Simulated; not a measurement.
# AcSi2 in the fluorite structure

Level of theory: DFT, PBEsol, scalar-relativistic, no spin polarisation; plane waves to 600 eV with PAW datasets, Γ-centred 8×8×8 mesh, 0.05 eV Gaussian smearing. The datasets are the program's generated set soft_2.

Space group Fm-3m (No. 225). a = 7.059 Å, b = 7.059 Å, c = 7.059 Å, α = 90.00°, β = 90.00°, γ = 90.00°
| atom | site | symmetry | x | y | z |
| --- | --- | --- | --- | --- | --- |
| Ac | 4a | m-3m | 0.0000 | 0.0000 | 0.0000 |
| Si | 8c | -43m | 0.2500 | 0.7500 | 0.7500 |

The structure was built from a prototype; whether the compound forms in it isn't claimed.

The cell above was scaled in volume, its shape and atoms being fixed by the lattice's symmetry. Energies are counted from the cell above.

The cell is relaxed to zero pressure at this level.

```tsv
V (Å³/atom)	ΔE (meV/atom)	P from the stress (GPa)
28.142	7.27	2.06
28.728	1.76	0.98
29.314	0.00	0.00
29.900	1.66	-0.88
30.487	6.34	-1.66
```

Do the energies and the pressures agree? Compare −ΔE/ΔV between neighbouring points (1 meV/Å³ = 0.1602 GPa) with the mean of their pressures.

| interval (Å³/atom) | −ΔE/ΔV (GPa) | mean P (GPa) |
| --- | --- | --- |
| 28.14 to 28.73 | 1.5 | 1.5 |
| 28.73 to 29.31 | 0.5 | 0.5 |
| 29.31 to 29.90 | -0.5 | -0.4 |
| 29.90 to 30.49 | -1.3 | -1.3 |
They differ by 0.01 GPa at most.

What do the two routes give for V0, B0 and B0′?

A third-order Birch–Murnaghan fit of the energies: V0 = 29.31 Å³/atom, B0 = 46 GPa, B0′ = 4.4. A polynomial of P in ln V, with B = −dP/d ln V at P = 0: V0 = 29.31 Å³/atom, B0 = 47 GPa, B0′ = 4.3.

B0·V0 = 46.3 GPa × 29.31 Å³ = 8.47 eV/atom sets the scale: near the minimum ΔE ≈ ½ B0 V0 x², with x = V/V0 − 1, and a pressure of 0.5 GPa squeezes the volume by about 1 %. At the ends of the curve: x = −4.0 % predicts 6.8 meV/atom and the run gives 7.3; x = +4.0 % predicts 6.8 meV/atom and the run gives 6.3. Compression costs more and expansion less than the parabola says, since the crystal stiffens as it shrinks; B0′ measures that.

These numbers lack spin–orbit coupling. The cell is a metal with an odd number of electrons, and spin polarisation wasn't tried.

Cost: 5 of the runs behind this (PBEsol single point; inputs of 3 atoms) needed 1.6 to 7.8 s of wall time each (median 1.7 s), on 4 threads (processor not recorded). Launch command: `dft run input.yaml --threads 4 --pin off --max-ram 4096MiB --backend cpu --events-out ev --progress --plain --runs-dir out`. The program was a development build.
